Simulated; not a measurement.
Input:

Input:
```yaml
crystal:
  lattice:
    - [5.7376, 0.0, 0.0]
    - [0.0, 5.7376, 0.0]
    - [0.0, 0.0, 5.7376]
  atoms:
    - { symbol: B, position: [0.25, 0.0, 0.5] }
    - { symbol: B, position: [0.5, 0.25, 0.0] }
    - { symbol: B, position: [0.5, 0.75, 0.0] }
    - { symbol: B, position: [0.75, 0.0, 0.5] }
    - { symbol: B, position: [0.0, 0.5, 0.75] }
    - { symbol: B, position: [0.0, 0.5, 0.25] }
    - { symbol: As, position: [0.25, 0.5, 0.0] }
    - { symbol: As, position: [0.0, 0.25, 0.5] }
    - { symbol: As, position: [0.0, 0.75, 0.5] }
    - { symbol: As, position: [0.75, 0.5, 0.0] }
    - { symbol: As, position: [0.5, 0.0, 0.75] }
    - { symbol: As, position: [0.5, 0.0, 0.25] }
kpoints:
  mp_grid: { grid: [4, 4, 4] }
basis: { xc_grid: 2 }
hamiltonian:
  xc: pbe
  pseudopotentials: { paw: { folder: ./paw }, kind: paw }
scf:
  occupations: { method: gaussian, width: 0.05 }
relax:
  f_tol: 0.02
  max_steps: 150
  cell: {}
output: { eigenvalues: true }
```

Output (shortened):

```
Pseudopotential: B, paw, valence charge 3
Pseudopotential: As, paw, valence charge 15
Functional definition: PBE
Crystal: 12 atoms, lattice volume = 188.882 Å³
Basis set: ecut = 420 eV, 3743 PW (Γ), exchange–correlation on 80×80×80 points (8 copies of the dense FFT grid, shifted against one another)
Bands: 66, of which v1, the nominal top of the filled ones, is band 54 counted from 1 (53 counted from 0)
Symmetry: 48 space group operations
Space group: Pm-3n (ITA 223), of the structure as read, at distance tolerance 5.7e-5 Å
k-points: 10 of 64
SCF 1 converged in 9 iterations: F = -30068.941653 eV  dr2 = 5.34e-9
relax step   1: F+E_penalty+E_count = -30068.94165286 eV  Δ(F+E_penalty+E_count) = +0.000e0 eV  max|allowed force component| = 2.502e-17 eV/Å  Δτ_max = 0.0000 Å  P = +11.447 GPa  Ω = 188.882 Å³  (9 SCF iters, dr2 threshold 1.00e-7 eV, accepted)
Crystal: 12 atoms, lattice volume = 200.951 Å³
Basis set: ecut = 420 eV, 3887 PW (Γ), exchange–correlation on 80×80×80 points (8 copies of the dense FFT grid, shifted against one another)
SCF 2 converged in 7 iterations: F = -30069.483026 eV  dr2 = 3.24e-7
relax step   2: F+E_penalty+E_count = -30069.48302582 eV  Δ(F+E_penalty+E_count) = -5.414e-1 eV  max|allowed force component| = 5.644e-17 eV/Å  Δτ_max = 0.0000 Å  P = +3.462 GPa  Ω = 200.951 Å³  energy of the carried Pulay correction = -5.419e-3 eV  (7 SCF …
Crystal: 12 atoms, lattice volume = 206.675 Å³
Basis set: ecut = 420 eV, 3959 PW (Γ), exchange–correlation on 80×80×80 points (8 copies of the dense FFT grid, shifted against one another)
SCF 3 converged in 7 iterations: F = -30069.548705 eV  dr2 = 1.31e-7
relax step   3: F+E_penalty+E_count = -30069.54870480 eV  Δ(F+E_penalty+E_count) = -6.568e-2 eV  max|allowed force component| = 3.810e-17 eV/Å  Δτ_max = 0.0000 Å  P = +0.421 GPa  Ω = 206.675 Å³  energy of the carried Pulay correction = -7.874e-3 eV  (7 SCF …
Crystal: 12 atoms, lattice volume = 207.534 Å³
SCF 4 converged in 6 iterations: F = -30069.549471 eV  dr2 = 1.76e-7
relax step   4: F+E_penalty+E_count = -30069.54947114 eV  Δ(F+E_penalty+E_count) = -7.663e-4 eV  max|allowed force component| = 6.658e-17 eV/Å  Δτ_max = 0.0000 Å  P = +0.000 GPa  Ω = 207.534 Å³  energy of the carried Pulay correction = -8.236e-3 eV  (6 SCF …
Crystal: 12 atoms, lattice volume = 207.534 Å³
SCF 5 converged in 6 iterations: F = -30069.562015 eV  dr2 = 2.50e-11
relax step   5: F+E_penalty+E_count = -30069.56201477 eV  Δ(F+E_penalty+E_count) = -1.254e-2 eV  max|allowed force component| = 8.669e-17 eV/Å  Δτ_max = 0.0000 Å  P = +0.080 GPa  Ω = 207.534 Å³  stress off target by 8.03e-2 GPa  SCF on the basis re-selected …
Crystal: 12 atoms, lattice volume = 207.699 Å³
SCF 6 converged in 6 iterations: F = -30069.561989 eV  dr2 = 7.29e-10
relax step   6: F+E_penalty+E_count = -30069.56198913 eV  Δ(F+E_penalty+E_count) = +2.564e-5 eV  max|allowed force component| = 4.723e-17 eV/Å  Δτ_max = 0.0000 Å  P = +0.001 GPa  Ω = 207.699 Å³  energy of the carried Pulay correction = -6.755e-5 eV  (6 SCF …
Crystal: 12 atoms, lattice volume = 207.699 Å³
SCF 7 converged in 4 iterations: F = -30069.561989 eV  dr2 = 3.46e-11
relax step   7: F+E_penalty+E_count = -30069.56198913 eV  Δ(F+E_penalty+E_count) = -1.673e-10 eV  max|allowed force component| = 2.292e-17 eV/Å  Δτ_max = 0.0000 Å  P = +0.002 GPa  Ω = 207.699 Å³  stress off target by 1.60e-3 GPa  SCF on the basis re-selected …
SCF converged after 4 iterations
Stability not checked: this state was not tested for a lower state beside it, because too few of the mixer's solves of this state at the end of the SCF gave a …
Free energy (F): -30069.561989 eV
Harris-Foulkes:  -30069.561989 eV  (|F-HF|=7.28e-11)
Internal energy: -30069.561989 eV  (E = F + TS)
E sigma→0 (E₀):  -30069.561989 eV
Fermi energy:    7.818170 eV
--- Per-component energies (eV) ---
  E_band       = -1626.072436
  E_kinetic    = 871.882275
  E_local      = -14286.894364  (includes V_loc(G=0)·N_el)
  E_nonlocal   = -2304.625979
  E_hartree    = 7729.797369
  E_xc         = -615.477382
  E_vxc        = -669.343558  (∫ρ·V_xc dr)
  E_paw        = -12554.030248  (= ΣΔE_a)
  E_vpaw       = -696.685583  (= ΣTr[D̂ρ^β])
  E_aug_tail   = -0.000026  (compensation charges beyond the density's cutoff)
  E_ewald      = -8910.213634
  E_smearing   =  0.000000  (= −TS)
  E_closure    =  0.000000  (closes the sum)
  Σ components = -30069.561989   (vs F -30069.561989, Δ=0.00e0)
--- Forces (eV/Å), atoms counted from 1 ---
  atom   1  B      0.00000000     0.00000000     0.00000000
  atom   2  B      0.00000000     0.00000000     0.00000000
  atom   3  B      0.00000000     0.00000000     0.00000000
  atom   4  B      0.00000000     0.00000000     0.00000000
  atom   5  B      0.00000000     0.00000000     0.00000000
  atom   6  B      0.00000000     0.00000000     0.00000000
  atom   7  As     0.00000000     0.00000000     0.00000000
  atom   8  As     0.00000000     0.00000000     0.00000000
  atom   9  As     0.00000000     0.00000000     0.00000000
  atom  10  As     0.00000000     0.00000000     0.00000000
  atom  11  As     0.00000000     0.00000000     0.00000000
  atom  12  As     0.00000000     0.00000000     0.00000000
  max |Σ_I F_I| component: 1.94e-17 eV/Å
--- Stress (GPa, compression-positive) ---
        0.001603       0.000000       0.000000
        0.000000       0.001603       0.000000
        0.000000       0.000000       0.001603
  P = ⅓ Tr σ = 0.0016 GPa (0.016 kbar)
--- Band table (eV; the first three rows and the last of 10) ---
  k-point 0: bands = ["-28.1595", "-28.1595", "-28.1593", "-28.1522", "-28.1522", "-28.1522", "-28.1475", "-28.1475", "-28.1475", "-28.1349", "-28.1349", "-28.1349", "-28.1341", "-28.1341", "-28.1341", "-28.1252", "-28.1252", "-28.1231", "-28.1231", …
  k-point 1: bands = ["-28.1595", "-28.1594", "-28.1527", "-28.1515", "-28.1513", "-28.1513", "-28.1482", "-28.1463", "-28.1463", "-28.1367", "-28.1367", "-28.1348", "-28.1344", "-28.1344", "-28.1343", "-28.1252", "-28.1251", "-28.1233", "-28.1233", …
  k-point 2: bands = ["-28.1595", "-28.1595", "-28.1506", "-28.1506", "-28.1500", "-28.1500", "-28.1427", "-28.1427", "-28.1409", "-28.1409", "-28.1363", "-28.1363", "-28.1345", "-28.1345", "-28.1343", "-28.1343", "-28.1249", "-28.1249", "-28.1235", …
  k-point 9: bands = ["-28.1437", "-28.1437", "-28.1437", "-28.1437", "-28.1437", "-28.1437", "-28.1418", "-28.1418", "-28.1418", "-28.1418", "-28.1385", "-28.1385", "-28.1363", "-28.1363", "-28.1363", "-28.1363", "-28.1363", "-28.1363", "-28.1238", …
--- Relaxed structure (5 steps of the walk, 5 accepted, 2 SCFs on fresh bases) ---
  F+E_penalty+E_count = -30069.56198913 eV   max|allowed force component| = 2.292e-17 eV/Å   (the final SCF, on the basis selected at the relaxed cell)
  cell:  # Å, volume = 207.6986 Å³
    - [5.922129317544249, 0.0, 0.0]
    - [0.0, 5.922129317544249, 0.0]
    - [0.0, 0.0, 5.922129317544249]
  atoms:
    - { symbol: B, position: [0.25, 0.0, 0.5] }
    - { symbol: B, position: [0.5, 0.25, 0.0] }
    - { symbol: B, position: [0.5, 0.7500000000000001, 0.0] }
    - { symbol: B, position: [0.7500000000000001, 0.0, 0.5] }
    - { symbol: B, position: [0.0, 0.5, 0.7500000000000001] }
    - { symbol: B, position: [0.0, 0.5, 0.25] }
    - { symbol: As, position: [0.25, 0.5, 0.0] }
    - { symbol: As, position: [0.0, 0.25, 0.5] }
    - { symbol: As, position: [0.0, 0.7500000000000001, 0.5] }
    - { symbol: As, position: [0.7500000000000001, 0.5, 0.0] }
    - { symbol: As, position: [0.5, 0.0, 0.7500000000000001] }
    - { symbol: As, position: [0.5, 0.0, 0.25] }
```

Cost: about 70 core-seconds (a rough figure) on shared cores.

The start of the workflow was typed in or built on a structure type; neither database checked (COD, Materials Project) lists it. It is not the phase usual at ambient conditions (space group No. 216). The PBE relaxation kept the symmetry of its start; its stability against distortions is not shown here. Its formation energy is positive at this level, so the cell may be metastable or incomplete. Scalar-relativistic: spin–orbit coupling is off unless named, which matters more the heavier the elements.

Potentials: the earlier of the program's two PAW sets.

The program is a plane-wave DFT code.
